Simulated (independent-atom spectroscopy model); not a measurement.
**Data sheet for NaGaH₈N₂F₆ from an independent-atom model**

Density 2.561 g/cm³ (from a DFT-relaxed cell); formula mass 243 g/mol; mass fractions Na 9.5 %, Ga 28.7 %, H 3.3 %, N 11.5 %, F 46.9 %.

**Ion backscattering.** Calculated for a thin film: kinematic factor at the mean atomic weight, Rutherford cross section in the laboratory frame with L'Ecuyer screening, area = atoms × cross section. Energy loss, isotope splitting and nuclear resonances are left out, resolution is ideal, and atoms about as light as the ion give no peak.

Conditions: 1.5 MeV ⁴He ions, scattering angle 160°.

```tsv
energy (keV)	assignment	relative intensity	kinematic factor	cross section (b/sr)
479	N	8.8	0.3194	0.102
654	F	47.0	0.4360	0.182
758	Na	12.0	0.5053	0.279
1200	Ga	100.0	0.8001	2.32
```

**Neutron scattering length density.** Calculated from tabulated bound coherent scattering lengths (real part) and cross sections, with absorption scaled as 1/v; nuclear scattering only.

Wavelength 2.36 Å, hydrogen as the natural mixture.

```
Scattering length density                                : 2.14 × 10⁻⁶ Å⁻²
Critical q                                               : 0.0104 Å⁻¹
Absorption coefficient                                   : 0.0817 cm⁻¹
Incoherent coefficient                                   : 4.10 cm⁻¹
N × coherent cross section (no crystal structure)        : 0.435 cm⁻¹
1/e length, absorption and incoherent                    : 2.39 mm
X-ray scattering length density at Cu Kα (rₑNΣf₁, Henke) : 21.0 × 10⁻⁶ Å⁻²
```
